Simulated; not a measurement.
**Fe started on a Si site in 4H-SiC, 96 atoms, charge −1**

Level of theory: DFT, PBEsol, PAW, plane waves.

Command:

```sh
dft run in.yaml --threads 2 --pin off --max-ram 20900MiB --runs-dir r --events-out ev --progress --plain --backend cuda --devices 0, --max-vram 18GiB
```

The input less its lattice and atoms (starting moments on atoms near the defect: 1 μB in all):

```yaml
crystal:
  symmetry: { detect: false }
kpoints:
  mp_grid: { grid: [1, 1, 1], shift: [0.25, 0.25, 0.25] }
hamiltonian:
  xc: pbesol
total_charge: -1
magnetization:
  spin_polarized: true
scf:
  occupations: { method: fermi_dirac, width: 0.01 }
relax:
  f_tol: 0.03
  max_steps: 80
  escape_saddle: false
  adjacent_minimum: "off"
output:
  forces: true
  eigenvalues: true
  populations: true
  charged_corrections: { epsilon: 9.7 }
  write_density: true
  write_potential: true
  elf: true
  volumetric_format: npy
```

Start:

```
Si Fe C
1.0
     9.23420    0.00000    0.00000
     0.00000   10.66274    0.00000
     0.00000    0.00000   10.07595
Si Fe C
47 1 48
Direct
  0.99993 0.99910 0.50041
  0.33494 0.99833 0.50012
  0.16537 0.24681 0.50126
  0.00323 0.49964 0.49821
  0.66848 0.99903 0.50004
  0.49820 0.24921 0.50163
  0.16762 0.74787 0.49742
  0.82990 0.24648 0.49711
  0.66538 0.49929 0.49695
  0.50083 0.74806 0.50173
  0.83375 0.75143 0.50032
  0.99886 0.16567 0.24822
  0.33233 0.16762 0.24880
  0.16825 0.41524 0.24322
  0.99898 0.66589 0.25256
  0.66818 0.16780 0.24880
  0.49907 0.41445 0.25200
  0.33520 0.66444 0.24969
  0.16711 0.91515 0.24831
  0.83232 0.41966 0.24984
  0.66538 0.66697 0.25169
  0.49898 0.91624 0.24627
  0.83554 0.91440 0.24996
  0.16541 0.08165 0.75079
  0.99941 0.33392 0.75118
  0.50123 0.08671 0.74994
  0.33437 0.33164 0.75092
  0.16303 0.58521 0.74842
  0.00265 0.83516 0.75101
  0.83018 0.08355 0.75237
  0.66517 0.33229 0.74989
  0.50582 0.58695 0.74798
  0.33095 0.83247 0.74913
  0.83461 0.58200 0.75135
  0.66508 0.83512 0.75105
  0.99922 0.99816 0.99970
  0.33182 0.00038 0.00314
  0.16585 0.24775 0.99948
  0.00085 0.50422 0.99832
  0.66622 0.00159 0.99836
  0.49892 0.24820 0.00195
  0.33104 0.49959 0.00183
  0.16788 0.74995 0.99835
  0.83471 0.25134 0.99861
  0.66430 0.49810 0.00160
  0.50177 0.74855 0.00081
  0.83171 0.74831 0.00056
  0.33168 0.49966 0.50120
  0.99999 0.00218 0.18651
  0.33623 0.99663 0.18503
  0.16456 0.25127 0.18653
  0.00510 0.49979 0.18701
  0.66655 0.99866 0.18602
  0.50123 0.25155 0.18077
  0.33334 0.49983 0.18739
  0.16516 0.74923 0.18853
  0.83597 0.25324 0.18980
  0.66165 0.50091 0.18401
  0.50153 0.74870 0.18681
  0.83445 0.75095 0.18843
  0.99838 0.00181 0.68926
  0.33113 0.99971 0.68970
  0.16421 0.25230 0.68664
  0.99881 0.49873 0.68693
  0.66488 0.00589 0.68627
  0.50163 0.24973 0.68842
  0.33356 0.49818 0.68763
  0.16599 0.74831 0.68819
  0.83211 0.24773 0.68776
  0.66343 0.49866 0.68437
  0.50156 0.75048 0.68656
  0.83313 0.75105 0.68854
  0.99909 0.16364 0.43997
  0.33203 0.16715 0.43889
  0.16403 0.41603 0.44003
  0.00307 0.67110 0.43858
  0.66324 0.16822 0.43648
  0.49856 0.41848 0.43935
  0.33058 0.66558 0.43748
  0.16584 0.91680 0.43625
  0.83416 0.41827 0.43709
  0.66702 0.66954 0.43696
  0.50278 0.91663 0.44064
  0.83423 0.91349 0.43526
  0.16671 0.08261 0.93725
  0.00067 0.33358 0.93778
  0.49944 0.08433 0.94087
  0.33291 0.33127 0.93804
  0.16599 0.58342 0.93837
  0.00017 0.83210 0.93806
  0.83226 0.08195 0.93812
  0.66804 0.33171 0.93881
  0.49875 0.58539 0.93764
  0.33459 0.83271 0.94030
  0.83581 0.58363 0.93643
  0.66820 0.83496 0.93639
```

Steps:

```tsv
step	energy less the first (eV)	largest force component (eV/Å)
start	0.000	2.047
1	-0.968	1.083
2	-1.319	0.153
3	-1.329	0.076
4	-1.330	0.020
```

End:

```
Si Fe C
1.0
     9.23420    0.00000    0.00000
     0.00000   10.66274    0.00000
     0.00000    0.00000   10.07595
Si Fe C
47 1 48
Direct
  0.99928 0.00055 0.49973
  0.33273 0.99959 0.49942
  0.16851 0.25103 0.49963
  0.00239 0.50079 0.49998
  0.66720 0.99935 0.49982
  0.50054 0.24927 0.49980
  0.16624 0.75020 0.50004
  0.83352 0.25050 0.49950
  0.66541 0.49897 0.49992
  0.49834 0.74950 0.50013
  0.83257 0.74925 0.49973
  0.99993 0.16677 0.25039
  0.33313 0.16634 0.25005
  0.16668 0.41668 0.25070
  0.99955 0.66649 0.25016
  0.66638 0.16650 0.25069
  0.49992 0.41535 0.25134
  0.33200 0.66685 0.25164
  0.16595 0.91641 0.25056
  0.83312 0.41687 0.25066
  0.66566 0.66617 0.25055
  0.49957 0.91627 0.25041
  0.83287 0.91634 0.25020
  0.16651 0.08345 0.74961
  0.00048 0.33371 0.74935
  0.49992 0.08306 0.74971
  0.33408 0.33441 0.74745
  0.16813 0.58341 0.74767
  0.99955 0.83342 0.74986
  0.83306 0.08365 0.74976
  0.66635 0.33337 0.74961
  0.49927 0.58303 0.74881
  0.33284 0.83307 0.74970
  0.83327 0.58306 0.74976
  0.66635 0.83313 0.74993
  0.99956 0.99992 0.99996
  0.33291 0.99956 0.99995
  0.16681 0.24994 0.99962
  0.99998 0.50015 0.99961
  0.66627 0.99979 0.00005
  0.49940 0.24966 0.99952
  0.33305 0.49987 0.99952
  0.16595 0.74960 0.99965
  0.83311 0.25017 0.00004
  0.66627 0.50000 0.00009
  0.49953 0.74964 0.00005
  0.83276 0.74976 0.00006
  0.33702 0.50069 0.49620
  0.99947 0.99998 0.18728
  0.33285 0.99954 0.18729
  0.16662 0.24970 0.18690
  0.99973 0.49998 0.18679
  0.66638 0.99977 0.18737
  0.49972 0.24904 0.18657
  0.33354 0.49996 0.18741
  0.16561 0.75003 0.18677
  0.83311 0.25000 0.18746
  0.66644 0.49974 0.18742
  0.49942 0.74979 0.18740
  0.83260 0.74969 0.18738
  0.99940 0.00015 0.68748
  0.33305 0.99979 0.68723
  0.16686 0.24975 0.68727
  0.00006 0.50035 0.68751
  0.66673 0.99965 0.68750
  0.50056 0.24901 0.68746
  0.33370 0.50041 0.68724
  0.16578 0.75088 0.68755
  0.83336 0.25026 0.68729
  0.66685 0.50001 0.68759
  0.49990 0.75036 0.68774
  0.83297 0.74979 0.68740
  0.99996 0.16671 0.43816
  0.33382 0.16560 0.43781
  0.16535 0.41592 0.43730
  0.99929 0.66730 0.43792
  0.66805 0.16491 0.43840
  0.50517 0.41069 0.43662
  0.33025 0.67244 0.43756
  0.16486 0.91784 0.43824
  0.83407 0.41749 0.43837
  0.66571 0.66631 0.43848
  0.50034 0.91692 0.43810
  0.83318 0.91574 0.43808
  0.16629 0.08302 0.93778
  0.99988 0.33326 0.93771
  0.49966 0.08274 0.93777
  0.33319 0.33296 0.93737
  0.16625 0.58340 0.93744
  0.99916 0.83341 0.93791
  0.83290 0.08343 0.93798
  0.66637 0.33320 0.93790
  0.49999 0.58327 0.93803
  0.33284 0.83308 0.93789
  0.83299 0.58327 0.93785
  0.66629 0.83325 0.93803
```

Self-consistency was reached.

Time: 21 s of wall time on one NVIDIA H100 with 2 processor threads, on a host shared with other runs; peak host memory 1.5 GiB.

(1) How much energy did the relaxation gain, and which atom moved most?

The moment started at 1 μB and ended at 1.0 μB; no other spin state is shown. The one k point has no symmetry partners, which can distort the end along one axis.

## Answers

(1) 1.33 eV in 4 steps, from a start with small random displacements; atom 78 (C) moved 0.11 Å, the median atom 0.03 Å (drift of the whole cell removed).
